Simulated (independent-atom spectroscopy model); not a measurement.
## SmBO₃: electron backscattering and penetration

Material: SmBO₃, density 5.902 g/cm³ (from a DFT-relaxed cell). Monte Carlo simulation with 6000 electron tracks, free-atom Dirac elastic cross sections and the Joy-Luo stopping power; no straggling, secondaries or channelling.

Beam tilt 0° from the normal.

| beam (keV) | backscatter coefficient | mean exit energy / beam energy | depth holding 99 % of tracks (nm) | median deposition depth (nm) | radius holding 90 % of exits (nm) |
| --- | --- | --- | --- | --- | --- |
| 2 | 0.30 | 0.69 | 47 | 15 | 21 |
| 3 | 0.31 | 0.70 | 84 | 26 | 39 |
| 5 | 0.32 | 0.71 | 180 | 56 | 88 |

Run: 0.37 s of CPU time on 1 thread of Intel(R) Xeon(R) Processor @ 2.60GHz (shared host), peak memory 0.87 GiB.
